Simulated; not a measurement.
Cs2NaLaCl6 in space group Fm-3m (No. 225; Cs on 8c, Na on 4b, La on 4a, Cl on 24e) under volume change, plane-wave PAW LDA, atoms relaxed in a fixed cubic cell at each volume.

```tsv
V (Å³/atom)	E − E(relaxed) (meV/atom)	P (GPa)	gap on the k-mesh (eV)
27.552	24.0	3.12	5.03
28.460	9.9	1.88	5.04
29.369	(withheld)	(withheld)	(withheld)
30.277	0.0	0.00	4.89
31.185	2.0	-0.69	4.83
32.094	(withheld)	(withheld)	(withheld)
33.002	15.9	-1.70	4.72
```

Question: What belongs in the gaps?

Answer: 
- 29.369, E − E(relaxed) (meV/atom): 2.3
- 29.369, P (GPa): 0.85
- 29.369, gap on the k-mesh (eV): 4.96
- 32.094, E − E(relaxed) (meV/atom): 7.5
- 32.094, P (GPa): -1.25
- 32.094, gap on the k-mesh (eV): 4.77

Question: What does a third-order Birch–Murnaghan fit give for V₀, B₀ and B′?

Answer: V₀ = 30.28 Å³/atom, B₀ = 25.3 GPa, B′ = 5.7.

The first step of the workflow began from a Materials Project structure, measured or hypothetical; the Crystallography Open Database copy checked does not list it. Its standing as an ambient phase is unchecked. The LDA relaxation kept the symmetry of its start; phonons at the relaxed volume show a threefold imaginary mode at Γ (43i cm⁻¹), so the cubic structure is a saddle at this level, held by symmetry. Scalar-relativistic: spin–orbit coupling is off unless named, which matters more the heavier the elements.

Potentials: the later of the program's two PAW sets.
